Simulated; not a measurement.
A generated cell, not matched to a known phase here, of ReS: P6₃mc (No. 186), hP4, wurtzite type; a = 2.9594 Å, b = 2.9594 Å, c = 7.8064 Å, α = 90.00°, β = 90.00°, γ = 120.00°; Re 2b (0.333, 0.667, 0.036); S 2b (0.333, 0.667, 0.338). All values below come from PBEsol (plane waves to 420 eV, PAW, scalar-relativistic). Element references, the lowest calculated here: S (Fddd), Re (P6₃/mmc).

Total energies (eV/atom, σ → 0; comparable only within this code, potentials and settings):

```csv
phase,E (eV/atom)
ReS (P6₃mc),-5811.219
S (Fddd),-884.892
Re (P6₃/mmc),-10737.248
```

Question: What is the formation energy of this P6₃mc form of ReS from the elements?

Answer: E_f = -5811.219 − [1 × (-10737.248) + 1 × (-884.892)] / 2 = -0.15 eV/atom (-0.3 eV per formula unit).

A lower structure of this composition may exist, and whether it forms at all is not checked here.

Static energies, no anion corrections, no zero-point energy. Values are rounded to 0.01 eV/atom. Not shown to be the ambient phase of their composition (a lower form may be missing, and a cell relaxed within its start's symmetry can be a saddle point): ReS (P6₃mc). Spin-orbit coupling is missing from these energies, which matters for elements this heavy. The compounds carry no spin polarisation.
